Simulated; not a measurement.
PbS:
```
PbS
1.0
    0.00000     3.30452     3.30452
    3.30452     0.00000     3.30452
    3.30452     3.30452     0.00000
S Pb
1 1
Direct
  0.75000   0.75000   0.75000
  0.00000   0.00000   0.00000
```

Relaxed with HSE06. Special points in fractions of this cell's reciprocal vectors: Γ (0.000, 0.000, 0.000); X (0.500, 0.000, 0.500); U (0.625, 0.250, 0.625); K (0.375, 0.375, 0.750); L (0.500, 0.500, 0.500); W (0.500, 0.250, 0.750).

Q: List the band energies nearest the valence-band maximum at these points for HSE06 in a plane-wave PAW code.

A: In eV from the valence-band maximum; about four levels below and three above (degenerate sets whole), none deeper than 8.9 eV; points with the same levels are listed once.

```tsv
k	below	above
Γ	-6.30 -2.02 -2.02 -2.02	3.11 3.11 3.11
X	-8.75 -3.31 -3.31 -0.52	1.30 5.94 5.94
U	-8.70 -3.77 -3.09 -0.34	2.39 4.93 5.24
L	-8.34 -2.56 -2.56 -2.04	3.86 3.86 4.28
W	-8.73 -3.60 -3.52 0.00	3.25 3.33 5.77
```

Space group F-43m (zinc blende). The cell is a constructed one: a structure type filled with these elements; neither database checked (COD, Materials Project) lists it. It is not the phase usual at ambient conditions (space group No. 225). The HSE06 relaxation kept the symmetry of its start; whether a distortion lowers the energy is not shown. The hybrid was solved on a coarse mesh, the path and, where they were found, the r²SCAN edge points; its band edges are the extreme levels among these. Spin–orbit coupling is left out wherever it is not named.

Potentials: the later of the program's two PAW sets.
